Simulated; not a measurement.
# How far is this Mg₂CdSe₃ from the hull?

All numbers below come from DFT PBE, scalar-relativistic, plane waves, PAW. Settings: cutoff 420 eV, Γ-centred meshes spaced at most about 0.3 Å⁻¹ (2π included), Gaussian smearing. No spin polarisation.

The zero of energy is the elements' standard structures at the same level; no fitted shifts are applied.

All energies are static (0 K, no zero-point motion). The reference form of Se is held partly by dispersion forces, which this level lacks.

The competitors are the elements and 14 reference phases of this chemical system (from databases or known types, among them CdSe, CdSe2, Mg15Cd, Mg2Cd, Mg3Cd, Mg5Cd, Mg7Cd, MgCd), relaxed at the same level; other known phases may be missing.

The candidate was reached from: Mg and Cd ordered on rock salt sites.

```xyz
6
Lattice="3.9535 0.0000 0.0000 -1.9768 3.4239 0.0000 0.0000 0.0000 9.6858" Properties=species:S:1:pos:R:3 pbc="T T T"
Mg    0.0000    2.2826    6.4198
Mg    1.9768    1.1413    3.2660
Cd    0.0000    0.0000    0.0000
Se    0.0000    0.0000    4.8429
Se    0.0000    2.2826    1.7029
Se    1.9768    1.1413    7.9829
```

Q: Is it stable, and against what?

A: Not stable. Its formation energy is -0.976 eV/atom. The lowest competing mixture at this composition is this:

```json
{"phase": "CdSe", "space group": "F-43m (No. 216)", "source": "Materials Project", "share of atoms": "0.3333", "ΔE_f (eV/atom)": "-0.633"}
{"phase": "MgSe", "space group": "P6_3mc (No. 186)", "source": "Materials Project", "share of atoms": "0.6667", "ΔE_f (eV/atom)": "-1.261"}
```

The mixture lies at -1.052 eV/atom, and the candidate lies 76 meV/atom above it (75 meV/atom from unrounded values). The candidate matches no cell in the subsets of the Crystallography Open Database and the Materials Project at hand. It is metastable at best. Whether it is a true minimum wasn't tested by phonons.
